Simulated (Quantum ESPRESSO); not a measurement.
Field gradients of Li$_{6}$Br$_{3}$N from the PAW reconstruction of the field gradient on a scalar-relativistic PBE ground state (a modified build of Quantum ESPRESSO, JTH datasets). The input of pw.x:

```
&CONTROL
  calculation = 'scf'
  prefix = 'x'
  pseudo_dir = './pseudo'
  outdir = './out'
  tprnfor = .true.
/
&SYSTEM
  ibrav = 0
  nat = 10
  ntyp = 3
  ecutwfc = 50
  ecutrho = 200
  occupations = 'fixed'
  nbnd = 26
/
&ELECTRONS
  conv_thr = 1e-11
/
ATOMIC_SPECIES
Li 6.940 Li.GGA_PBE-JTH.UPF
Br 79.904 Br.GGA_PBE-JTH.UPF
N 14.007 N.GGA_PBE-JTH.UPF
CELL_PARAMETERS angstrom
    0.000000000000     4.522310000000     4.522310000000
    4.522310000000     0.000000000000     4.522310000000
    4.522310000000     4.522310000000     0.000000000000
ATOMIC_POSITIONS crystal
Li     0.716872518580     0.716872518580     0.283127481420
Li     0.283127481420     0.283127481420     0.716872518580
Li     0.283127481420     0.716872518580     0.716872518580
Li     0.716872518580     0.283127481420     0.283127481420
Li     0.716872518580     0.283127481420     0.716872518580
Li     0.283127481420     0.716872518580     0.283127481420
Br     0.250000000000     0.250000000000     0.250000000000
Br     0.750000000000     0.750000000000     0.750000000000
Br     0.000000000000     0.000000000000     0.000000000000
N      0.500000000000     0.500000000000     0.500000000000
K_POINTS automatic
5 5 5 0 0 0
```
The cell was made here from a computed Materials Project entry: Li1 and its equivalents moved by 0.04 Å along (0.00, 0.00, 1.00), space group kept. The parent is Li6Br3N in Fm-3m; whether this form has been observed was not checked. Stability against distortions was not tested.

Vzz is the sum of three terms, each taken along its main axis: the smooth valence density, the ions (nucleus and frozen core) with the augmentation charges of all other spheres, and the all-electron minus smooth density in the atom's own sphere. The split hangs on the datasets.  Cores are frozen. Against all-electron runs on small test molecules, this scheme's |Vzz| missed by +6 % on Li.

| site | smooth valence density | ions and other spheres | own sphere | Vzz (a.u.) |
|---|---|---|---|---|
| Li (atoms 1, 2, 3, 4, 5, 6) | -0.279 | 0.236 | (withheld) | (withheld) |

Problem. Complete the blanks.

Solution. 
- Li (atoms 1, 2, 3, 4, 5, 6), own sphere: -0.006
- Li (atoms 1, 2, 3, 4, 5, 6), Vzz (a.u.): -0.048
